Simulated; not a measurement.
# CrB-type AcAu

Method: PBE, scalar-relativistic; no spin polarisation; PAW, 600 eV, Γ-centred 8×8×8 mesh, 0.05 eV Gaussian smearing. The datasets are the program's generated set soft_2.

```cif
data_structure
_symmetry_space_group_name_H-M 'Cmcm'
_symmetry_Int_Tables_number 63
_cell_length_a 4.1916
_cell_length_b 11.8819
_cell_length_c 4.9754
_cell_angle_alpha 90.000
_cell_angle_beta 90.000
_cell_angle_gamma 90.000
_cell_volume 247.80
loop_
_atom_site_label
_atom_site_type_symbol
_atom_site_symmetry_multiplicity
_atom_site_Wyckoff_symbol
_atom_site_fract_x
_atom_site_fract_y
_atom_site_fract_z
_atom_site_occupancy
Ac1 Ac 4 c 0.50000 0.63481 0.25000 1
Au1 Au 4 c 0.50000 0.91180 0.25000 1
```

The start was a prototype's sites filled with these elements, not a measured cell.

The cell above was scaled in volume, and shape and atoms were relaxed at each volume within its symmetry. Energies are counted from the cell above.

The cell is relaxed to zero pressure at this level.

```tsv
V (Å³/atom)	ΔE (meV/atom)	P (GPa)
29.27	?	?
29.74	9.8	2.6
30.35	2.4	1.2
30.97	0.0	0.0
31.59	2.0	-1.1
32.21	8.0	-2.0
33.14	23.5	-3.3
34.07	45.8	-4.4
```

(1) Fill in the withheld row.

(2) What do the points give for the equilibrium volume, the bulk modulus and its pressure derivative (third-order Birch–Murnaghan)?

Answers:

(1) ΔE (meV/atom): 18.8, P (GPa): 3.7.

(2) V0 = 30.99 Å³/atom, B0 = 57 GPa, B0′ = 4.3.

B0·V0 = 56.8 GPa × 30.99 Å³ = 10.98 eV/atom sets the scale: near the minimum ΔE ≈ ½ B0 V0 x², with x = V/V0 − 1, and a pressure of 0.6 GPa squeezes the volume by about 1 %. At the ends of the curve: x = −5.6 % predicts 17.0 meV/atom and the run gives 18.8; x = +9.9 % predicts 54.2 meV/atom and the run gives 45.8. Compression costs more and expansion less than the parabola says, since the crystal stiffens as it shrinks; B0′ measures that.

Spin–orbit coupling, which matters for such heavy elements, is left out. The run is a metal.

Wall times with 4 atoms in the input, where recorded: PBE fixed-volume relaxation (7 runs), 2.8 to 3.7 min each; PBE single point, 4.4 min. They ran on 2 threads (processor not recorded). This isn't a like-for-like benchmark. The program was a development build.
